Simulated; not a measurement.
## Data sheet: KLaS$_{2}$ (DFT)

KLaS2:
```xyz
4
Lattice="2.1497 1.2411 7.3634 -2.1497 1.2411 7.3634 0.0000 -2.4822 7.3634" Properties=species:S:1:pos:R:3 pbc="T T T"
S      0.0000     0.0000     5.2120
S      0.0000     0.0000    16.8781
La     0.0000     0.0000    11.0451
K      0.0000     0.0000     0.0000
```

Space group R-3m (No. 166); conventional cell a = b = 4.2993 Å, c = 22.0901 Å, α = β = 90.00°, γ = 120.00°.

Method: DFT-PBE with PAW potentials. Structure relaxed to zero pressure with the same functional. Other levels are named where they apply.

**Cell and energy**

| Property | Value |
|---|---|
| Volume per atom | 29.47 Å³ |
| Density | 3.41 g/cm³ |
| Formation energy from the elements (no fitted shifts) | -1.93 eV/atom |

**Electronic structure**

| Quantity | Value |
|---|---|
| Band gap | 2.69 eV (indirect) |
| Valence-band maximum | at Γ |
| Conduction-band minimum | at F (3 equivalent valleys) |
| Smallest direct gap on the standard path | 2.92 eV |
| Electron effective mass | 0.57, 0.57, 2.0 mₑ (principal values) |
| Hole effective mass, band 1 of 2 at the edge | 1.6 along x, 2.9 along z (mₑ) |
| Hole effective mass, band 2 of 2 at the edge | 0.37 along x, 2.9 along z (mₑ) |

**Mechanics**

| Property | Value |
|---|---|
| Bulk modulus (Birch–Murnaghan fit) | 363 kbar |
| Pressure derivative B′ | 4.6 |

The measured cell (COD 2105798, doi:10.1107/S2052520613034574; 300 K, pressure taken as ambient) has 28.79 Å³ per atom; the computed volume differs by 2.4 %, which includes thermal expansion and zero-point motion.

The workflow started from an entry of the Crystallography Open Database (COD, 300 K). Its standing as an ambient phase is unchecked. The PBE relaxation kept the symmetry of its start; whether a distortion lowers the energy is not shown. The references are the lowest solids computed at this level, not always the standard phases. Scalar-relativistic: spin–orbit coupling is off unless named, which matters more the heavier the elements.

Potentials: the later of the program's two PAW sets.
